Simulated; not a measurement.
SiRh:
```xyz
8
Lattice="4.7180 0.0000 0.0000 0.0000 4.7180 0.0000 0.0000 0.0000 4.7180" Properties=species:S:1:pos:R:3 pbc="T T T"
Si     0.7462     1.6128     3.1052
Si     1.6128     3.1052     0.7462
Si     3.1052     0.7462     1.6128
Si     3.9718     3.9718     3.9718
Rh     3.9998     3.0772     1.6408
Rh     3.0772     1.6408     3.9998
Rh     1.6408     3.9998     3.0772
Rh     0.7182     0.7182     0.7182
```

Relaxed with PBE. Special points in fractions of this cell's reciprocal vectors: Γ (0.000, 0.000, 0.000); X (0.000, 0.500, 0.000); M (0.500, 0.500, 0.000); R (0.500, 0.500, 0.500); X1 (0.500, 0.000, 0.000).

Question: List the band energies nearest the Fermi level at these points for PBE in a plane-wave PAW code.

Answer: In eV from the Fermi level; about four levels below and three above (degenerate sets whole), none deeper than 8.9 eV; points with the same levels are listed once.

```tsv
k	below	above
Γ	-1.42 -1.42 -1.40 -1.40 -1.40	0.02 0.02 0.02
X	-1.10 -1.10 -0.72 -0.72	1.43 1.43 1.68 1.68
M	-1.69 -1.69 -0.02 -0.02	0.56 0.56 2.20 2.20
R	-0.47 -0.47 -0.47 -0.47	4.07 4.07 4.07 4.07
```

Space group P2_13. The workflow started from a Materials Project entry (that database holds measured and hypothetical structures alike); the Crystallography Open Database copy checked does not list it. COD files the formula under space group No. 14, so this cell is another polymorph or a model. Its standing as an ambient phase is unchecked. The cell was relaxed with PBE under the symmetry of its start; whether a distortion lowers the energy is not shown. The run is not spin-polarised. Spin–orbit coupling is left out wherever it is not named.

Potentials: the later of the program's two PAW sets.
